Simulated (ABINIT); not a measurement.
ABINIT input for Al, PBE with JTH PAW datasets:

```
pp_dirpath "./pseudo"
pseudos "Al.GGA_PBE-JTH.xml"

acell 3*1.0 angstrom
rprim
    2.812460083516     0.000000000000     0.000000000000
   -1.406230041758     2.435661879455     0.000000000000
    0.000000000000     0.000000000000     4.866850000000
ntypat 1
znucl 13
natom 2
typat 1 1
xred
    0.666667000000     0.333333000000     0.750000000000
    0.333333666667     0.666666333333     0.250000000000
tolsym 1e-5
chksymtnons 0
chkprim 0

ecut 20
pawecutdg 40
pawovlp 20
ngkpt 16 16 8
nshiftk 1
shiftk 0 0 0
nband 6
occopt 3
tsmear 0.003
tolvrs 1e-10
nstep 90

nucefg 2
quadmom 0.1466
nucfc 1
prtwf 0
prtden 0
prteig 0
prtebands 0
prtgsr 0
```

Geometry: a computed entry of the Materials Project; it was not checked against measured cells. It is Al in P6₃/mmc; whether this form has been observed was not checked. Stability against distortions was not tested.

Each row changes or adds one setting. The quadmom values are sizes without sign and don't touch the SCF cycle. The limit is 90 steps. Cost ratios are rough, from a shared machine.  The run is metallic or nearly gapless at this level (smeared occupations).

| setting typed | SCF steps | k-points | converged | rough cost ratio |
|---|---|---|---|---|
| as in the input | 7 | 150 | yes | about 1 |
| diemac = 1000 | 7 | 150 | yes | about 1 |
| diemix = 0.2 | 18 | 150 | yes | 3 |
| diemix = 0.4 | 9 | 150 | yes | about 1 |
| diemix = 1.0 | 6 | 150 | yes | about 1 |
| iscf = 2 | 17 | 150 | yes | about 1 |
| iscf = 7 | 9 | 150 | yes | about 1 |
| nline = 2 | 8 | 150 | yes | about 1 |
| nline = 8 | 8 | 150 | yes | about 1 |

Fewest SCF steps among converged rows: 6 (diemix = 1.0); most steps: 18 (diemix = 0.2). Steps of different solvers differ in work.
